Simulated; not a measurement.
Relaxation path: CaCu2S2

DFT, PBEsol, PAW with the program's default frozen-core files, scalar-relativistic; a Γ-centred 10×10×5 k mesh, Fermi–Dirac smearing of 0.05 eV, no spin polarisation. The run relaxes cell and atoms at a target pressure of 0 GPa.

Command: `dft run input.yaml --threads 2 --pin off --max-ram 5120MiB --backend cpu --events-out ev --progress --plain --runs-dir out` It took 35 s on 2 threads of Arm Neoverse V2, on a shared host, peak memory 0.46 GiB.

PAW: frozen-core files, cutoff 420 eV; forces are relaxed below 0.005 eV/Å.

Each step lists its free energy a cell above the last geometry, the pressure, the cell vectors (Å), and Cartesian positions (Å) with forces (eV/Å).

The first step:

```
step 1  dF = 104.62 meV  P = -4.96 GPa
  cell 3.9400 0.0000 0.0000  -1.9700 3.4121 0.0000  0.0000 0.0000 6.5230
  Ca 0.0000 0.0000 0.0000   0.0000 0.0000 0.0000
  Cu 0.0000 2.2748 2.4558   0.0000 0.0000 0.0366
  Cu 1.9700 1.1374 4.0672   0.0000 0.0000 -0.0366
  S 0.0000 2.2748 4.8681   0.0000 0.0000 -0.4557
  S 1.9700 1.1374 1.6549   0.0000 0.0000 0.4557
```

The PAW files were made under PBE.

Task: Where does the relaxation end, and by which steps?

Result: After 7 geometries, with conventional a, b, c = 3.850, 3.850, 6.432 Å, at 16.510 Å³/atom (-5.86 % against the start) in space group P-3m1, with a shortest distance of 2.338 Å. The further steps:
```
step 2  dF = 28.40 meV  P = -1.38 GPa
  cell 3.8823 0.0000 0.0000  -1.9411 3.3622 0.0000  0.0000 0.0000 6.4001
  Ca 0.0000 0.0000 0.0000   0.0000 0.0000 0.0000
  Cu 0.0000 2.2414 2.4036   0.0000 0.0000 0.0188
  Cu 1.9411 1.1207 3.9966   0.0000 0.0000 -0.0188
  S 0.0000 2.2414 4.7854   0.0000 0.0000 -0.4637
  S 1.9411 1.1207 1.6147   0.0000 0.0000 0.4637
step 3  dF = 4.99 meV  P = 0.44 GPa
  cell 3.8341 0.0000 0.0000  -1.9171 3.3204 0.0000  0.0000 0.0000 6.4651
  Ca 0.0000 0.0000 0.0000   0.0000 0.0000 0.0000
  Cu 0.0000 2.2136 2.4417   0.0000 0.0000 -0.1067
  Cu 1.9171 1.1068 4.0234   0.0000 0.0000 0.1067
  S 0.0000 2.2136 4.7807   0.0000 0.0000 0.1085
  S 1.9171 1.1068 1.6844   0.0000 0.0000 -0.1085
step 4  dF = 1.38 meV  P = 0.00 GPa
  cell 3.8494 0.0000 0.0000  -1.9247 3.3337 0.0000  0.0000 0.0000 6.4332
  Ca 0.0000 0.0000 0.0000   0.0000 0.0000 0.0000
  Cu 0.0000 2.2225 2.4186   0.0000 0.0000 -0.0597
  Cu 1.9247 1.1112 4.0146   0.0000 0.0000 0.0597
  S 0.0000 2.2225 4.7682   0.0000 0.0000 -0.0201
  S 1.9247 1.1112 1.6651   0.0000 0.0000 0.0201
step 5  dF = 0.73 meV  P = -0.01 GPa
  cell 3.8488 0.0000 0.0000  -1.9244 3.3332 0.0000  0.0000 0.0000 6.4352
  Ca 0.0000 0.0000 0.0000   0.0000 0.0000 0.0000
  Cu 0.0000 2.2221 2.4136   0.0000 0.0000 -0.0412
  Cu 1.9244 1.1111 4.0216   0.0000 0.0000 0.0412
  S 0.0000 2.2221 4.7683   0.0000 0.0000 -0.0206
  S 1.9244 1.1111 1.6668   0.0000 0.0000 0.0206
step 6  dF = 0.01 meV  P = 0.03 GPa
  cell 3.8503 0.0000 0.0000  -1.9251 3.3344 0.0000  0.0000 0.0000 6.4289
  Ca 0.0000 0.0000 0.0000   0.0000 0.0000 0.0000
  Cu 0.0000 2.2230 2.3953   0.0000 0.0000 -0.0025
  Cu 1.9251 1.1115 4.0336   0.0000 0.0000 0.0025
  S 0.0000 2.2230 4.7583   0.0000 0.0000 0.0105
  S 1.9251 1.1115 1.6706   0.0000 0.0000 -0.0105
step 7  dF = 0.00 meV  P = 0.00 GPa
  cell 3.8497 0.0000 0.0000  -1.9248 3.3339 0.0000  0.0000 0.0000 6.4320
  Ca 0.0000 0.0000 0.0000   0.0000 0.0000 0.0000
  Cu 0.0000 2.2226 2.3967   0.0000 0.0000 0.0001
  Cu 1.9248 1.1113 4.0354   0.0000 0.0000 -0.0001
  S 0.0000 2.2226 4.7613   0.0000 0.0000 0.0001
  S 1.9248 1.1113 1.6707   0.0000 0.0000 -0.0001
step 8  dF = 1.48 meV  P = 0.01 GPa  (same geometry on a basis chosen anew; earlier energies don't compare to the last digit)
  cell 3.8497 0.0000 0.0000  -1.9248 3.3339 0.0000  0.0000 0.0000 6.4320
  Ca 0.0000 0.0000 0.0000   0.0000 0.0000 0.0000
  Cu 0.0000 2.2226 2.3967   0.0000 0.0000 0.0001
  Cu 1.9248 1.1113 4.0354   0.0000 0.0000 -0.0001
  S 0.0000 2.2226 4.7613   0.0000 0.0000 0.0001
  S 1.9248 1.1113 1.6707   0.0000 0.0000 -0.0001
```
